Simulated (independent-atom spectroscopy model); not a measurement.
Calculated for a thin film: kinematic factor at the mean atomic weight, Rutherford cross section in the laboratory frame with L'Ecuyer screening, area = atoms × cross section. Energy loss, isotope splitting and nuclear resonances are left out, resolution is ideal, and atoms about as light as the ion give no peak. Conditions: 2 MeV ⁴He ions, scattering angle 170°.

Problem. Which composition gives this spectrum?

```tsv
energy (keV)	relative intensity
1841	100.0
1868	27.2
```

In this model the signal per atom, relative to the largest, is 0.735 for the peak at 1841, 1.00 for the peak at 1868.

A. ThIr
B. ThIr₂
C. ThIr₅
D. Th₇Ir₃

Solution. C. Assignments: 1841 Ir, 1868 Th. Intensity over signal per atom gives Ir 100.0/0.735 ≈ 140, Th 27.2/1.00 ≈ 27, in the ratio 5 : 1.
